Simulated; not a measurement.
Monolayer Au$_{2}$Ir (P6/mmm in the vacuum cell, 3 atoms; Au with 6 neighbours, Ir with 6 neighbours) is relaxed with plane-wave PAW PBE. What in-plane lattice and thickness result?

a = 4.621 Å; 0.00 Å between the outermost nuclei.

Electronic character: metallic. Work function: 5.92 eV. Gap with spin–orbit coupling: none.

The layer was typed in or built on a layer type; whether it exists free-standing was not checked. It is flat by the symmetry kept. The cell was relaxed with PBE under the symmetry of its start; whether a distortion lowers the energy is not shown. No spin polarisation was allowed. Spin–orbit coupling is left out wherever it is not named.

Potentials: the later of the program's two PAW sets.
